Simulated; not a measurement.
A plane-wave DFT run (scalar-relativistic PAW potentials unless the input names others): input and command.

```yaml
crystal:
  lattice:
    - [3.1833010755, 0.0, 0.0]
    - [0.0, 3.1833010755, 0.0]
    - [0.0, 0.0, 3.1833010755]
  atoms:
    - { symbol: Be, position: [0.0, 0.0, 0.0] }
    - { symbol: Hg, position: [0.5, 0.5, 0.5] }
kpoints:
  mp_grid: { grid: [14, 14, 14] }
hamiltonian:
  xc: pbe
scf:
  occupations: { method: tetrahedron }
output:
  forces: true
  eigenvalues: true
  stress: true
accuracy: low
```

```bash
dft run input.yaml --threads 1 --pin off --max-ram 1331MiB --backend cpu --events-out ev --progress --plain --runs-dir out
```

Abridged log:
```
Warning: output.forces, output.stress, relax.cell or npt_langevin: where a Kohn–Sham band that disperses or a degenerate level is filled in part under the method tetrahedron, the forces or the stress that this run publishes need not agree with its energy (scf.occupations.method in the input reference, under Limitations); prefer a smearing scheme for the forces or the stress
Basis set: ecut = 420 eV, 619 PW (Γ), exchange–correlation on 48×48×48 points (8 copies of the dense FFT grid, shifted against one another)
Bands: 15, of which v1, the nominal top of the filled ones, is band 11 counted from 1 (10 counted from 0)
Symmetry: 48 space group operations
k-points: 120 of 2744
SCF iter   1: F=—  HF=-13905.046544 eV  |F-HF|=—  |Δ(HF+E_count)|=         —  Δρ=1.78e-3  dr2=1.12e-3  ethr=1.77e-3  ⟨swp⟩=6.0  Hψ=9248  notcnv=0
SCF iter   2: F=—  HF=-13905.046703 eV  |F-HF|=—  |Δ(HF+E_count)|=   1.59e-4  Δρ=1.11e-3  dr2=4.69e-4  ethr=5.09e-6  ⟨swp⟩=2.2  Hψ=3931  notcnv=0  defer=4
SCF iter   3: F=—  HF=-13905.046600 eV  |F-HF|=—  |Δ(HF+E_count)|=   1.04e-4  Δρ=3.39e-4  dr2=5.81e-5  ethr=2.13e-6  ⟨swp⟩=2.9  Hψ=3010  notcnv=0  defer=5
SCF iter   4: F=—  HF=-13905.046491 eV  |F-HF|=—  |Δ(HF+E_count)|=   1.08e-4  Δρ=8.67e-5  dr2=1.69e-6  ethr=2.64e-7  ⟨swp⟩=2.0  Hψ=3015  notcnv=0  defer=5
SCF iter   5: F=—  HF=-13905.046485 eV  |F-HF|=—  |Δ(HF+E_count)|=   6.94e-6  Δρ=2.59e-5  dr2=2.37e-7  ethr=7.68e-9  ⟨swp⟩=2.6  Hψ=3419  notcnv=0  defer=5
SCF iter   6: F=-13905.046486 eV  HF=-13905.046486 eV  |F-HF|=1.48e-8  |Δ(HF+E_count)|=   1.42e-6  Δρ=6.58e-6  dr2=2.20e-8  ethr=4.55e-10  ⟨swp⟩=3.9  Hψ=5275  notcnv=0
SCF 1 converged in 6 iterations: F = -13905.046486 eV  dr2 = 2.20e-8
SCF converged after 6 iterations
Stability not checked: this state was not tested for a lower state beside it, because cold or Methfessel-Paxton smearing, or corrected tetrahedra, fill the levels in a way that the test cannot read (fill_not_monotonic; see scf.lower_state_search)
Free energy (F): -13905.046486 eV
Harris-Foulkes:  -13905.046486 eV  (|F-HF|=1.48e-8)
Internal energy: -13905.046469 eV  (E = F + TS)
E sigma→0 (E₀):  -13905.046486 eV
Entropy (-TS):   -0.000017 eV (-0.009 meV/atom)
Fermi energy:    13.864221 eV
--- Forces (eV/Å), atoms counted from 1 ---
  atom   1  Be     0.00000000     0.00000000     0.00000000
  atom   2  Hg     0.00000000     0.00000000     0.00000000
--- Stress (GPa, compression-positive) ---
       -4.074438       0.000000       0.000000
        0.000000      -4.074438       0.000000
        0.000000       0.000000      -4.074438
  P = ⅓ Tr σ = -4.0744 GPa (-40.744 kbar)
```

Apart from outputs and empty bands, the input differs from a reference run on usual settings in scf.occupations.width: 0.1 → not typed; scf.occupations.method: "gaussian" → "tetrahedron"; accuracy: not typed → "low"; basis.ecutwfc: 420 → not typed. The reference, at the same geometry (not necessarily relaxed), gave pressure -3.71 GPa, largest force 0.000 eV/Å, no gap on the mesh. This run converged in 6 SCF iterations (reference: 6) with an energy at zero smearing 3.38 meV/atom below the reference's, pressure -4.07 GPa, largest force 0.000 eV/Å, no gap on the mesh. 

Time and hardware: of two timed runs behind this (inputs of 2 atoms), the shorter took 6 s of wall time and the longer 6.3 s, on one thread (processor not recorded). For example: PBE single point, 6.3 s. The program was a development build.
